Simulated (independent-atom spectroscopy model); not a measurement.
Ta₂Ni: calculated X-ray and electron spectroscopy data

Density 14.84 g/cm³ (from a cell in the Crystallography Open Database); formula mass 421 g/mol; mass fractions Ta 86.0 %, Ni 14.0 %.

**Electron mean free paths.** Computed with TPP-2M (inelastic) and free-atom Dirac partial waves (elastic, transport); the effective attenuation length for overlayers is L = λ(1 − 0.738 ω) with albedo ω = λ/(λ + λ_tr). The TPP-2M gap parameter is set to 0, which shortens the paths if the solid is an insulator. Both formulas are extrapolated above 2 keV.

TPP-2M valence count per formula unit: 20; free-electron plasmon energy 24.2 eV.

```
energy (eV)  inelastic λ (nm)  elastic (nm)  transport (nm)  albedo  attenuation length (nm)
        100             0.454         0.181           0.994   0.313                    0.349
        204             0.558         0.261            1.34   0.294                    0.437
        227             0.587         0.279            1.37   0.300                    0.457
       1200              1.72         0.693            3.38   0.338                     1.29
       2000              2.54         0.904            5.87   0.302                     1.97
       3000              3.50          1.13            9.66   0.266                     2.81
       8000              7.78          1.98            37.1   0.173                     6.79
      10000              9.38          2.26            50.9   0.155                     8.30
```

**Photoelectron survey.** Peak areas are calculated for a homogeneous solid (computed cross sections, dipole angular factors, TPP-2M paths, tabulated binding energies of the elements, no chemical shifts). The TPP-2M gap parameter is set to 0, which shortens the paths if the solid is an insulator. Listed are full shells bound by more than 14 eV, with kinetic energy above 150 eV and area above 1 % of the strongest (a doublet is listed only if both partners pass the cuts on binding and kinetic energy, and then whole if its stronger partner passes 1 %); Auger lines and the 2s levels of N, O and F are left out, and shallow levels are bands in real solids.

Conditions: photon energy 1486.7 eV, 60° between source and analyser.

```
binding energy (eV)  assignment  relative intensity
               21.6    Ta 4f7/2                56.8
               23.5    Ta 4f5/2                44.8
               32.7    Ta 5p3/2                 9.3
               42.2    Ta 5p1/2                 4.2
               66.2    Ni 3p3/2                 8.7
               68.0    Ni 3p1/2                 4.5
               69.7       Ta 5s                 4.4
              110.8       Ni 3s                 5.4
              226.4    Ta 4d5/2               100.0
              237.9    Ta 4d3/2                68.6
              400.9    Ta 4p3/2                49.9
              463.4    Ta 4p1/2                19.7
              563.4       Ta 4s                16.2
              852.7    Ni 2p3/2                47.3
              870.0    Ni 2p1/2                24.0
             1008.6       Ni 2s                14.9
```

**X-ray optical constants.** Calculated from Henke scattering factors for independent atoms, n = 1 − δ + iβ; rough below about 100 eV and near edges. The attenuation length counts photoabsorption alone, and no critical angle is given where β exceeds 0.3 δ.

```tsv
hν (eV)	δ	β	attenuation length (μm)	critical angle (°)
125	2.537e-02	3.147e-02	0.0251	–
277	1.046e-02	1.053e-02	0.0338	–
286	1.014e-02	9.974e-03	0.0346	–
929.7	1.797e-03	8.481e-04	0.125	–
1050	1.491e-03	6.059e-04	0.155	–
2293.2	3.840e-04	1.924e-04	0.224	–
5414.7	8.287e-05	1.065e-05	1.71	0.738
15700	1.023e-05	1.006e-06	6.25	0.259
17479.3	8.305e-06	6.828e-07	8.27	0.234
```

The total electron density is 3.70 per Å³.

**Core-loss edges.** Calculated core-loss signals from Born partial cross sections, each subshell integrated from its own tabulated edge; fine structure, white lines and giant resonances are missing. Listed are K, p, d and f edges from 35 to 3200 eV; where a pair is split by more than 0.35 of the window only the lower edge is given, and overlap of windows is ignored.

Conditions: 300 keV beam, collection semi-angle 10 mrad, window 50 eV.

| edge (eV) | assignment | relative intensity | cross section (b) |
| --- | --- | --- | --- |
| 66 | Ni M2,3 | 100.0 | 13100 |
| 226 | Ta N4,5 | 37.0 | 2410 |
| 401 | Ta N3 | 8.6 | 563 |
| 853 | Ni L2,3 | 5.8 | 764 |
| 1735 | Ta M5 | 1.5 | 96.7 |
| 2194 | Ta M3 | 0.37 | 24.3 |
